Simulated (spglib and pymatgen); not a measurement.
**WO₃: one structure**

Consider the following.

```
CELL_PARAMETERS angstrom
      7.71889     0.00000     0.00000
      0.00000     7.68022     0.00000
     -0.02477     0.00000     7.75092
ATOMIC_POSITIONS crystal
  W  0.48857 0.24694 0.23470
  W  0.51143 0.75306 0.76530
  W  0.51143 0.74694 0.26530
  W  0.48857 0.25306 0.73470
  W  0.98905 0.24486 0.26522
  W  0.01095 0.75514 0.73478
  W  0.01095 0.74486 0.23478
  W  0.98905 0.25514 0.76522
  O  0.00115 0.23257 0.00315
  O  0.99885 0.76743 0.99685
  O  0.99885 0.73257 0.49685
  O  0.00115 0.26743 0.50315
  O  0.50107 0.23368 0.49656
  O  0.49893 0.76632 0.50344
  O  0.49893 0.73368 0.00344
  O  0.50107 0.26632 0.99656
  O  0.01264 0.99888 0.26757
  O  0.98736 0.00112 0.73243
  O  0.98736 0.49888 0.23243
  O  0.01264 0.50112 0.76757
  O  0.51306 0.49903 0.26629
  O  0.48694 0.50097 0.73371
  O  0.48694 0.99903 0.23371
  O  0.51306 0.00097 0.76629
  O  0.25351 0.73701 0.24537
  O  0.74649 0.26299 0.75463
  O  0.74649 0.23701 0.25463
  O  0.25351 0.76299 0.74537
  O  0.75356 0.76283 0.25440
  O  0.24644 0.23717 0.74560
  O  0.24644 0.26283 0.24560
  O  0.75356 0.73717 0.75440
```

**Question.** Determine the space group and list the independent atoms.

**Answer.** Monoclinic, point group 2/m, Pearson symbol mP32; the primitive cell holds 32 atoms. Sites, in one of the equivalent choices of origin:

Space group P2₁/c (No. 14); a = 7.719 Å, b = 7.680 Å, c = 7.751 Å, α = γ = 90.00°, β = 90.18°

```
atom  site  symmetry       x       y       z
----  ----  --------  ------  ------  ------
W       4e         1  0.4886  0.2469  0.2347
W       4e         1  0.0110  0.7449  0.2348
O       4e         1  0.0011  0.2326  0.0032
O       4e         1  0.5011  0.2337  0.4966
O       4e         1  0.0126  0.9989  0.2676
O       4e         1  0.5131  0.4990  0.2663
O       4e         1  0.2535  0.7370  0.2454
O       4e         1  0.2464  0.2628  0.2456
```

Structure: Materials Project mp-619461, relaxed with DFT. Analysis: spglib and pymatgen, 0.01 Å.
